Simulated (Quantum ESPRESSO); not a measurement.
# Band energies of MoSe₂ monolayer at +3 % biaxial strain

```xyz
3
Lattice="3.3664 0.0000 0.0000 -1.6832 2.9154 0.0000 0.0000 0.0000 16.3000" Properties=species:S:1:pos:R:3 pbc="T T T"
Se     0.0000     0.0000    -1.6292
Se     0.0000     0.0000     1.6292
Mo     0.0000     1.9436     0.0000
```

PBEsol (pw.x of Quantum ESPRESSO, ONCV potentials, no spin-orbit coupling); path ΓMKΓ; energies in eV from the valence-band maximum.

```csv
k (1/Å),point,band 19,band 20,band 21,band 22,band 23,band 24,band 25,band 26
0.00,Γ,-2.29,-1.54,-1.29,-1.29,0.00,2.77,2.77,3.08
0.22,,-2.16,-2.10,-1.50,-0.93,-0.08,2.45,2.59,2.88
0.43,,-2.84,-1.95,-1.81,-0.97,-0.42,2.05,2.32,2.45
0.65,,-3.63,-2.40,-1.35,-1.32,-0.84,1.98,2.04,2.80
0.86,,-3.75,-2.71,-1.57,-0.96,-0.81,1.81,2.12,3.33
1.08,M,-3.76,-2.82,-1.64,-0.82,-0.63,1.75,2.20,3.55
1.33,,-3.69,-2.89,-1.89,-1.64,-0.33,1.75,2.37,3.36
1.70,K,-3.88,-3.37,-2.78,-1.90,-0.01,1.28,2.77,3.03
1.89,,-3.50,-3.18,-2.89,-1.70,-0.23,1.55,2.70,2.81
2.08,,-3.53,-3.01,-2.48,-1.30,-0.55,1.91,2.10,2.68
2.27,,-3.54,-2.91,-1.88,-0.94,-0.70,1.74,2.15,2.36
2.47,,-2.86,-2.41,-1.81,-0.75,-0.50,1.95,2.15,2.32
2.66,,-2.31,-2.08,-1.71,-0.81,-0.16,2.29,2.38,2.73
2.94,Γ,-2.29,-1.54,-1.29,-1.29,0.00,2.77,2.77,3.08
```

The PBEsol gap is 1.28 eV and nearly direct: the edges lie at Γ and K, the smallest direct gap within 0.02 eV of it. Another valence extremum on the path lies within 0.02 eV, too close to call. The valence-band maximum lies 5.50 eV below the vacuum level.

Spin-orbit splittings are left out.

Geometry strained from the cell relaxed with PBEsol, atoms relaxed again.
